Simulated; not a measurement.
A starting guess for Ge2Pd:

```xyz
3
Lattice="-1.6097 1.6097 3.9397 1.6097 -1.6097 3.9397 1.6097 1.6097 -3.9397" Properties=species:S:1:pos:R:3 pbc="T T T"
Pd     0.0000     0.0000     0.0000
Ge     0.0000     0.0000     2.6420
Ge     0.0000     0.0000     5.2375
```

Problem. What pressure and largest force component does the unnamed program at the PBE level (PAW) find here?

Solution. 41.5 GPa and 0.31 eV/Å.

Problem. Cell and atoms are relaxed under the start's symmetry. What changes?

Solution. The volume grows by 26.4 % and the energy changes by -368 meV/atom; space group I4/mmm. Structure at the end of this relaxation, on a 10×10×10 k-mesh:
```xyz
3
Lattice="-1.7579 1.7579 4.1738 1.7579 -1.7579 4.1738 1.7579 1.7579 -4.1738" Properties=species:S:1:pos:R:3 pbc="T T T"
Pd     0.0000     0.0000     0.0000
Ge     0.0000     0.0000     2.8075
Ge     0.0000     0.0000     5.5401
```

A made-up cell: these elements were put on the sites of a structure type; neither database checked (COD, Materials Project) lists it. Whether it is the stable phase at ambient conditions was not checked. Symmetry was held in the PBE relaxation; its stability against distortions is not shown here. The run is not spin-polarised.

Potentials: the later of the program's two PAW sets.
